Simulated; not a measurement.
LaSb (rock salt), relaxed with LDA (plane waves, PAW): a = b = c = 6.4009 Å, α = β = γ = 90.00°.

| Quantity | Value |
|---|---|
| ΔH_f (eV/atom) | -1.26 |

Q: The same phase is relaxed and computed with r²SCAN in the same code. What are the cell and these values now?

A: a = b = c = 6.5635 Å, α = β = γ = 90.00°.

* **ΔH_f (eV/atom)**: -1.53

Standing as an ambient phase not checked: LaSb, rock salt. All cells were relaxed under the symmetry of their starts (and spin orders); stability against distortions was not tested throughout. Scalar-relativistic: spin–orbit coupling is off unless named, which matters more the heavier the elements.

Potentials: the later of the program's two PAW sets.

The program is a plane-wave DFT code.

Formation energies count from the lowest solids of the elements computed at the same level, not from gases.
